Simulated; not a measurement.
Calculated quadrupolar parameters for Li₃CrClO₄

The cell is a computed structure from the Materials Project (it need not be an observed phase), taken as it stands.

```cif
data_Li3CrClO4
_symmetry_space_group_name_H-M 'P4/nmm:1'
_symmetry_Int_Tables_number 129
_cell_length_a 6.8128
_cell_length_b 6.8128
_cell_length_c 4.8627
_cell_angle_alpha 90.000
_cell_angle_beta 90.000
_cell_angle_gamma 90.000
loop_
_atom_site_label
_atom_site_type_symbol
_atom_site_symmetry_multiplicity
_atom_site_Wyckoff_symbol
_atom_site_fract_x
_atom_site_fract_y
_atom_site_fract_z
Li1 Li 2 c 0.5000 0.0000 0.1443
Li2 Li 4 e 0.7500 0.2500 0.5000
Cr Cr 2 a 0.0000 0.0000 0.0000
Cl Cl 2 c 0.5000 0.0000 0.6653
O O 8 i 0.1956 0.0000 0.2066
```

One atom of each set is listed.

All values are calculated (DFT, r2SCAN, plane waves and PAW, scalar-relativistic, 500 eV cutoff, Γ-centred 4×4×5 k-points, Fermi–Dirac smearing 0.02 eV), not measured.

V_zz is the principal component of the electric field gradient with the largest magnitude, η = (V_xx − V_yy)/V_zz and C_Q = eQV_zz/h. ν_Q = 3|C_Q|/[2I(2I − 1)].

Li-6: I = 1, Q = -0.8080 mb; Cr-53: I = 3/2, Q = -150.0 mb; Cl-35: I = 3/2, Q = -81.12 mb; O-17: I = 5/2, Q = -25.58 mb. Quadrupole moments are those of Pyykkö's year-2017 table.

Task: Which values are expected at the nuclei?

Result: 

| site | atoms | first shell | C_Q (MHz) | η | ν_Q (MHz) |
| --- | --- | --- | --- | --- | --- |
| Li1 | 2 | 4 O at 2.10 Å, 2 Cl at 2.33–2.53 Å | -0.002 | 0.00 | 0.003 |
| Li2 | 4 | 4 O at 2.25 Å, 2 Cl at 2.54 Å | -0.001 | 0.92 | 0.002 |
| Cr | 2 | 4 O at 1.67 Å | 6.80 | 0.00 | 3.40 |
| Cl | 2 | 6 Li at 2.33–2.54 Å | 2.66 | 0.00 | 1.33 |
| O | 8 | 1 Cr at 1.67 Å, 1 Li at 2.10 Å; also 2 Li at 2.25 Å | -2.50 | 0.31 | 0.375 |

An axis of threefold or higher order runs through Li1, Cr and Cl, so V_zz lies along it and η is zero. At O V_zz points along the shorter of its two bonds, to Cr (within 5°).

At this cell the principal stresses reach 5 GPa in size with r2SCAN, which can matter for small gradients. The largest force is 1.0 eV/Å, so the atoms aren't at the calculated equilibrium and relaxing them would move these values. With these PAW files V_zz is typically within 2 to 3 % of all-electron values, but misses above 10 % occur on Li.

The run took 23 s of wall time (23 s of CPU time) and 1 GiB at its peak, on 1 thread of AMD EPYC 9R45 96-Core Processor (Zen 5) (x86_64; 44 cores open to the job, memory cap 2.5 GiB, no GPU), a shared host with a load of 0.6 a core.
